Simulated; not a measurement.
CsHgBr$_{3}$:
```yaml
crystal:
  lattice:
    - [5.60058, 0.00000, 0.00000]
    - [0.00000, 5.60058, 0.00000]
    - [0.00000, 0.00000, 5.60058]
  atoms:
    - { symbol: Cs, position: [0.00000, 0.00000, 0.00000] }
    - { symbol: Hg, position: [0.50000, 0.50000, 0.50000] }
    - { symbol: Br, position: [0.00000, 0.50000, 0.50000] }
    - { symbol: Br, position: [0.50000, 0.00000, 0.50000] }
    - { symbol: Br, position: [0.50000, 0.50000, 0.00000] }
```

Relaxed with r²SCAN. Special points in fractions of this cell's reciprocal vectors: Γ (0.000, 0.000, 0.000); X (0.000, 0.500, 0.000); M (0.500, 0.500, 0.000); R (0.500, 0.500, 0.500).

Question: List the band energies nearest the Fermi level at these points for plane-wave PAW r²SCAN with spin–orbit coupling.

Answer: In eV from the Fermi level; about four levels below and three above (degenerate sets whole), none deeper than 8.9 eV; points with the same levels are listed once. The run gives a metal, with no gap on its 6×6×6 mesh: bands cross the Fermi level between these points, so the spacing between the two columns is not a band gap. The Fermi level rests on this coarse mesh and a Gaussian smearing of 0.05 eV, so whether the top levels at M and R lie just below or just above it is not settled. Semilocal functionals such as r²SCAN tend to underestimate gaps, so the metallic state may be the functional's.

| k | below | above |
|---|---|---|
| Γ | -0.95 -0.95 -0.95 -0.95 | 4.93 4.93 5.50 5.50 5.50 5.50 |
| X | -1.22 -1.22 -1.18 -1.18 | 2.45 2.45 6.39 6.39 |
| M | -0.76 -0.76 -0.05 -0.05 | 3.90 3.90 5.71 5.71 |
| R | -0.03 -0.03 -0.03 -0.03 | 4.51 4.51 5.26 5.26 |

Space group Pm-3m (cubic perovskite). The workflow started from an entry of the Crystallography Open Database (COD), which files this formula under 2 space groups. Its standing as an ambient phase is unchecked. Symmetry was held in the r²SCAN relaxation; whether a distortion lowers the energy is not shown.

Potentials: the later of the program's two PAW sets.
